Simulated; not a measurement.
The relaxed structure here is a generated cell of AlAu: the first start was made by placing the elements on the sites of a structure type, and the end was not matched to a known phase here, so it may be hypothetical.

The end point of a relaxation of AlAu. Level of theory: PBEsol (plane waves to 420 eV, PAW, scalar-relativistic).

```cif
data_Al4Au4
_chemical_formula_sum 'Al4 Au4'
_space_group_name_H-M_alt 'P 1'
_space_group_IT_number 1
_cell_length_a 7.69540
_cell_length_b 7.69540
_cell_length_c 2.77992
_cell_angle_alpha 90.000
_cell_angle_beta 90.000
_cell_angle_gamma 90.000
loop_
_space_group_symop_operation_xyz
  'x, y, z'
loop_
_atom_site_label
_atom_site_type_symbol
_atom_site_fract_x
_atom_site_fract_y
_atom_site_fract_z
_atom_site_occupancy
Al1 Al 0.36609 0.13391 0.50000 1
Al2 Al 0.86609 0.36609 0.50000 1
Al3 Al 0.13391 0.63391 0.50000 1
Al4 Al 0.63391 0.86609 0.50000 1
Au1 Au 0.33408 0.83408 0.00000 1
Au2 Au 0.83408 0.66592 0.00000 1
Au3 Au 0.16592 0.33408 0.00000 1
Au4 Au 0.66592 0.16592 0.00000 1
```

**Question.** Find the space group and the Wyckoff positions (tolerance 0.01 Å).

**Answer.** Space group P4/mbm (No. 127); a = b = 7.6954 Å, c = 2.7799 Å, α = β = γ = 90.00°

| atom | site | symmetry | x | y | z |
|---|---|---|---|---|---|
| Al | 4h | m.2m | 0.3661 | 0.1339 | 0.5000 |
| Au | 4g | m.2m | 0.1659 | 0.3341 | 0.0000 |

**Question.** Give the shortest distances between elements (the closest pairs, up to four, under 3.6 Å).

**Answer.** Al–Au 2.58 Å; Al–Al 2.78 Å; Au–Au 2.78 Å.

- Volume per atom = 20.58 Å³
- Band gap = no gap (metallic)
- Density of states at the Fermi level = about 0.27 states/eV/atom (0.05 eV Fermi–Dirac broadening, 6×6×17 k-mesh)

No spin polarisation in the result.

It was reached from a disturbed copy of a P4₂/mnm (No. 136) cell, against which it lies -0.17 eV/atom.
